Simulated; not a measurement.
Unnamed-code input:

Unnamed-code input:
```yaml
crystal:
  lattice:
    - [0.0, 2.7324193739, 2.7324193739]
    - [2.7324193739, 0.0, 2.7324193739]
    - [2.7324193739, 2.7324193739, 0.0]
  atoms:
    - { symbol: P, position: [0.75, 0.75, 0.75] }
    - { symbol: Ga, position: [0.0, 0.0, 0.0] }
kpoints:
  mp_grid: { grid: [7, 7, 7] }
hamiltonian:
  xc: hse06
  pseudopotentials: { kind: paw }
magnetization: { noncollinear: true, spin_orbit: true }
scf:
  n_extra_bands: 12
  occupations: { method: gaussian, width: 0.02 }
output:
  eigenvalues: true
  eigenstates:
    e_range: [-9.0, 11.4]
    kpoints:
      - [0.0, 0.0, 0.0]  # VBM
      - [0.0, 0.428571, 0.428571]  # CBM
      - [0.0, 0.0, 0.0]  # GAMMA
      - [0.5, 0.0, 0.5]  # X
      - [0.5, 0.5, 0.5]  # L
      - [0.5, 0.25, 0.75]  # W
      - [0.375, 0.375, 0.75]  # K
      - [0.625, 0.25, 0.625]  # U
```

Output (shortened):

```
Pseudopotentials: kind: paw_fr
Pseudopotential: P, paw_fr, valence charge 5
Pseudopotential: Ga, paw_fr, valence charge 13
Functional definition: HSE06
non-collinear run that drives no moment, with spin-orbit …
Crystal: 2 atoms, lattice volume = 40.801 Å³
Basis set: ecut = 420 eV, 821 PW (Γ)
Bands: 30, of which v1, the nominal top of the filled ones, is band 18 counted from 1 (17 counted from 0)
Symmetry: 24 space group operations + 24 with time reversal
k-points: 20 of 343 (time reversal used)
Projection manifold: j_resolved (fully-relativistic pseudo-atomic orbitals)
PAW frozen core: P, regenerated for the run's functional, and the local potential with it
PAW frozen core: Ga, regenerated for the run's functional, and the local potential with it
Initial density: superposition of atomic densities (chi_scale 0.1, normalization cell, long waves kept (reshape's long-wave potential 0.00 eV rms))
Initial wavefunctions: pseudopotential atomic-orbital guess
Eigensolver: davidson
Functional: x = pbe(κ = 0.804, μ = 0.2195149727645171), c = pbe(β = 0.06672455060314922), warm-up for x = pbe(κ = 0.804, μ = 0.2195149727645171) + 0.25 (exact …
SCF iter   1: F=—  HF=-4539.768480 eV  |F-HF|=—  |Δ(HF+E_count)|=         —  Δρ=4.17e-2  dr2=6.64e-1  dr2_m=0.00e0 (ungated)  ethr=1.00e-1  |M|=0.00e0 ∫|m|=0.00e0 μB  |m|>n=0.0e0 m-floor=0.0e0 τ_xc=0.0e0  β_m=0.30  ⟨swp⟩=6.0  Hψ=2278  notcnv=0
preconditioner: auto → none
SCF iter   2: F=—  HF=-4539.658687 eV  |F-HF|=—  |Δ(HF+E_count)|=   1.10e-1  Δρ=2.72e-2  dr2=2.14e-1  dr2_m=0.00e0 (ungated)  ethr=3.69e-3  |M|=0.00e0 ∫|m|=0.00e0 μB  |m|>n=0.0e0 m-floor=0.0e0 τ_xc=0.0e0  β_m=0.47  ⟨swp⟩=2.8  Hψ=1250  notcnv=0
iter 3 solved again at ethr=6.80e-5 eV; its pass at ethr=1.19e-3 eV (dr2=1.22e-2 eV) is discarded
SCF iter   3: F=—  HF=-4539.631923 eV  |F-HF|=—  |Δ(HF+E_count)|=   2.68e-2  Δρ=6.91e-3  dr2=1.19e-2  dr2_m=0.00e0 (ungated)  ethr=6.80e-5  |M|=0.00e0 ∫|m|=0.00e0 μB  |m|>n=0.0e0 m-floor=0.0e0 τ_xc=0.0e0  β_m=0.52  ⟨swp⟩=3.9  Hψ=2693  notcnv=1  defer=10
SCF iter   4: F=—  HF=-4539.630984 eV  |F-HF|=—  |Δ(HF+E_count)|=   9.39e-4  Δρ=2.12e-3  dr2=7.05e-4  dr2_m=0.00e0 (ungated)  ethr=6.59e-5  |M|=0.00e0 ∫|m|=0.00e0 μB  |m|>n=0.0e0 m-floor=0.0e0 τ_xc=0.0e0  β_m=0.51  ⟨swp⟩=3.2  Hψ=1455  notcnv=0  defer=8
SCF iter   5: F=-4539.631019 eV  HF=-4539.631004 eV  |F-HF|=1.56e-5  |Δ(HF+E_count)|=   1.95e-5  Δρ=4.57e-4  dr2=3.84e-5  dr2_m=0.00e0 (ungated)  ethr=3.92e-6  |M|=0.00e0 ∫|m|=0.00e0 μB  |m|>n=0.0e0 m-floor=0.0e0 τ_xc=0.0e0  ⟨swp⟩=3.2  Hψ=1425  notcnv=0  defer=5
SCF 1 stopped early in 5 iterations: F = -4539.631019 eV  dr2 = 3.84e-5
Crystal: 2 atoms, lattice volume = 40.801 Å³
Projection manifold: j_resolved (fully-relativistic pseudo-atomic orbitals)
Initial density: handed on by an earlier stage of this run
Initial wavefunctions: those handed on with the density
Functional: x = pbe(κ = 0.804, μ = 0.2195149727645171) + 0.25 (exact − pbe) at short range (hse, ω = 0.20786987370883472 Å⁻¹), c = pbe(β = 0.06672455060314922); HSE06 as pw.x's `hse` composes it (authors' and Libxc's form: `xc: wpbeh`)
Exchange kernel: α = 0.2500, screened, ω = 0.2079 Å⁻¹, Wigner–Seitz truncation, v(0) = 1046.8899 eV·Å³, q-mesh 7×7×7, nearest image of the exchange supercell L …
Frozen-core exchange: fock
SCF iter   1: F=—  HF=-4539.973597 eV  |F-HF|=—  |Δ(HF+E_count)|=         —  Δρ=1.33e-2  dr2=2.88e-2  dr2_m=0.00e0 (ungated)  ethr=2.13e-6  |M|=0.00e0 ∫|m|=0.00e0 μB  |m|>n=0.0e0 m-floor=0.0e0 τ_xc=0.0e0  β_m=0.30  ⟨swp⟩=7.2  Hψ=3010  notcnv=0
preconditioner: auto → none
SCF iter   2: F=—  HF=-4539.960989 eV  |F-HF|=—  |Δ(HF+E_count)|=   1.26e-2  Δρ=5.92e-3  dr2=9.07e-3  dr2_m=0.00e0 (ungated)  ethr=2.13e-6  |M|=0.00e0 ∫|m|=0.00e0 μB  |m|>n=0.0e0 m-floor=0.0e0 τ_xc=0.0e0  β_m=0.42  ⟨swp⟩=4.0  Hψ=2140  notcnv=0
SCF iter   3: F=—  HF=-4539.959241 eV  |F-HF|=—  |Δ(HF+E_count)|=   1.75e-3  Δρ=1.77e-3  dr2=1.13e-3  dr2_m=0.00e0 (ungated)  ethr=2.13e-6  |M|=0.00e0 ∫|m|=0.00e0 μB  |m|>n=0.0e0 m-floor=0.0e0 τ_xc=0.0e0  β_m=0.71  ⟨swp⟩=4.0  Hψ=1760  notcnv=0
SCF iter   4: F=—  HF=-4539.966360 eV  |F-HF|=—  |Δ(HF+E_count)|=   7.12e-3  Δρ=1.39e-3  dr2=4.02e-4  dr2_m=0.00e0 (ungated)  ethr=2.13e-6  |M|=0.00e0 ∫|m|=0.00e0 μB  |m|>n=0.0e0 m-floor=0.0e0 τ_xc=0.0e0  β_m=0.71  ⟨swp⟩=4.1  Hψ=1929  notcnv=0
SCF iter   5: F=—  HF=-4539.966061 eV  |F-HF|=—  |Δ(HF+E_count)|=   2.99e-4  Δρ=7.05e-5  dr2=1.28e-5  dr2_m=0.00e0 (ungated)  ethr=2.12e-6  |M|=0.00e0 ∫|m|=0.00e0 μB  |m|>n=0.0e0 m-floor=0.0e0 τ_xc=0.0e0  β_m=0.70  ⟨swp⟩=3.0  Hψ=1188  notcnv=0
SCF iter   6: F=-4539.966146 eV  HF=-4539.966150 eV  |F-HF|=4.32e-6  |Δ(HF+E_count)|=   8.93e-5  Δρ=1.41e-4  dr2=5.27e-6  dr2_m=0.00e0 (ungated)  ethr=5.10e-9  |M|=0.00e0 ∫|m|=0.00e0 μB  |m|>n=0.0e0 m-floor=0.0e0 τ_xc=0.0e0  ⟨swp⟩=4.3  Hψ=1998  notcnv=0
SCF 2 stopped early in 6 iterations: F = -4539.966146 eV  dr2 = 5.27e-6
hybrid outer 1: dexx = +7.656e-3 eV, tail = 3.43e-5 eV
Crystal: 2 atoms, lattice volume = 40.801 Å³
Projection manifold: j_resolved (fully-relativistic pseudo-atomic orbitals)
Exchange kernel: α = 0.2500, screened, ω = 0.2079 Å⁻¹, Wigner–Seitz truncation, v(0) = 1046.8899 eV·Å³, q-mesh 7×7×7, nearest image of the exchange supercell L …
Frozen-core exchange: fock
SCF iter   1: F=—  HF=-4539.966019 eV  |F-HF|=—  |Δ(HF+E_count)|=         —  Δρ=2.76e-5  dr2=4.43e-7  dr2_m=0.00e0 (ungated)  ethr=9.53e-7  |M|=0.00e0 ∫|m|=0.00e0 μB  |m|>n=0.0e0 m-floor=0.0e0 τ_xc=0.0e0  β_m=0.30  ⟨swp⟩=3.9  Hψ=1315  notcnv=0
preconditioner: auto → none
SCF iter   2: F=—  HF=-4539.966020 eV  |F-HF|=—  |Δ(HF+E_count)|=   1.35e-6  Δρ=2.05e-5  dr2=1.93e-7  dr2_m=0.00e0 (ungated)  ethr=1.59e-9  |M|=0.00e0 ∫|m|=0.00e0 μB  |m|>n=0.0e0 m-floor=0.0e0 τ_xc=0.0e0  β_m=0.30  ⟨swp⟩=4.2  Hψ=1726  notcnv=0
iter 3 solved again at ethr=3.85e-11 eV; its pass at ethr=9.64e-10 eV (dr2=6.93e-9 eV) is discarded
SCF iter   3: F=-4539.966020 eV  HF=-4539.966020 eV  |F-HF|=7.98e-9  |Δ(HF+E_count)|=   5.24e-8  Δρ=6.48e-6  dr2=8.94e-9  dr2_m=0.00e0 (ungated)  ethr=3.85e-11  |M|=0.00e0 ∫|m|=0.00e0 μB  |m|>n=0.0e0 m-floor=0.0e0 τ_xc=0.0e0  ⟨swp⟩=3.8  Hψ=2454  notcnv=0  defer=4
SCF 3 converged in 3 iterations: F = -4539.966020 eV  dr2 = 8.94e-9
hybrid outer 2: dexx = +8.114e-7 eV, tail = 3.20e-8 eV, Δε = 2.02e-3 eV (about 8.08e-5 eV left of the loop's levels)
NSCF: frozen V_eff on 8 k-points
hybrid SCF converged: 2 outer / 9 inner (+5 warm-up), last move |dexx| = 8.11e-7 eV, tail = 3.20e-8 eV
Stability not checked (fock_operator)
Magnetization: |M| = 0.0000 μB,  M = (+0.0000, +0.0000, +0.0000) μB
Absolute magnetization: 0.0000 μB (∫|m|)
  site 0: m = (+0.0000, +0.0000, +0.0000) μB, |m| = 0.0000 μB  (R = 0.98 Å)
  site 1: m = (+0.0000, +0.0000, +0.0000) μB, |m| = 0.0000 μB  (R = 0.98 Å)
Free energy (F): -4539.966020 eV
Frozen-core exchange: fock
Harris-Foulkes:  -4539.966020 eV  (|F-HF|=7.98e-9)
Internal energy: -4539.966020 eV  (E = F + TS)
E sigma→0 (E₀):  -4539.966020 eV
Fermi energy:    7.703946 eV
--- Per-component energies (eV) ---
  E_band       = -97.070850
  E_kinetic    = 185.090761
  E_local      = -2209.098826  (includes V_loc(G=0)·N_el)
  E_nonlocal   = 460.078980
  E_hartree    = 1024.500746
  E_xc         = -105.567613
  E_vxc        = -95.723734  (∫ρ·V_xc dr)
  E_exx        = -56.241235  (= α·E_x^exact, valence–valence)
  E_paw        = -2529.564867  (= ΣΔE_a)
  E_vpaw       = -373.935790  (= ΣTr[D̂ρ^β])
  E_aug_tail   = -0.000109  (compensation charges beyond the density's cutoff)
  E_ewald      = -1309.200801
  E_core_change = 0.036944  (= ΣΔE_core)
  E_smearing   =  0.000000  (= −TS)
  E_closure    = 0.000000  (closes the sum)
  Σ components = -4539.966020   (vs F -4539.966020, Δ=0.00e0)
  [band-id]    e_kinetic+e_local+e_nonlocal+2·e_hartree+e_vxc+2·e_exx+e_vpaw+e_augmentation_tail = -97.069697   (vs E_band -97.070850, Δ=1.15e-3)
--- Band table (eV; the first three rows and the last of 20) ---
  k-point 0: bands = ["-10.7928", "-10.7928", "-10.7928", "-10.7928", "-10.3536", "-10.3536", "-10.2879", "-10.2879", "-10.2879", "-10.2879", "-7.1663", "-7.1663", "6.4897", "6.4897", "6.5846", "6.5846", "6.5846", "6.5846", "9.2771", "9.2771", "11.2081", "11.2081", "11.3760", "11.3760", "11.3760", "11.3760", "16.3697", "16.3697", "17.3855", "17.3855"]
  k-point 1: bands = ["-10.7940", "-10.7940", "-10.7938", "-10.7890", "-10.3535", "-10.3535", "-10.2922", "-10.2922", "-10.2865", "-10.2811", "-6.8873", "-6.8873", "4.5246", "4.5246", "6.2181", "6.2181", "6.2833", "6.2869", "9.8844", "9.8844", "11.7225", "11.7225", "11.8339", "11.8354", "12.1445", "12.1445", "16.6047", "16.6114", "16.6114", "16.6196"]
  k-point 2: bands = ["-10.7977", "-10.7977", "-10.7916", "-10.7856", "-10.3520", "-10.3520", "-10.3016", "-10.3016", "-10.2778", "-10.2711", "-6.1084", "-6.1084", "1.7406", "1.7406", "5.6906", "5.6906", "5.7615", "5.7654", "9.4275", "9.4275", "12.2348", "12.2348", "12.3185", "12.3211", "14.5145", "14.5145", "16.7516", "16.7516", "16.7586", "16.7747"]
  k-point 19: bands = ["-10.8359", "-10.8000", "-10.7704", "-10.7599", "-10.3924", "-10.3160", "-10.3010", "-10.2904", "-10.2736", "-10.2689", "-4.0268", "-4.0201", "-0.4367", "-0.4243", "2.3638", "2.3841", "3.5454", "3.5724", "10.8972", "10.9109", "12.8470", "12.8606", "13.8928", "13.9302", "14.5711", "14.6247", "17.9097", "17.9739", "19.2458", "19.2579"]
  band table: 30 of 30 bands, residual norms ≤ 1.0e-3 eV
```

Cost: roughly 7 core-minutes on shared cores.

The points marked VBM and CBM come from a semilocal run.

Space group F-43m (zinc blende). The HSE06 relaxation kept the symmetry of its start.

Potentials: the later of the program's two PAW sets.

The unnamed code is a plane-wave DFT program.
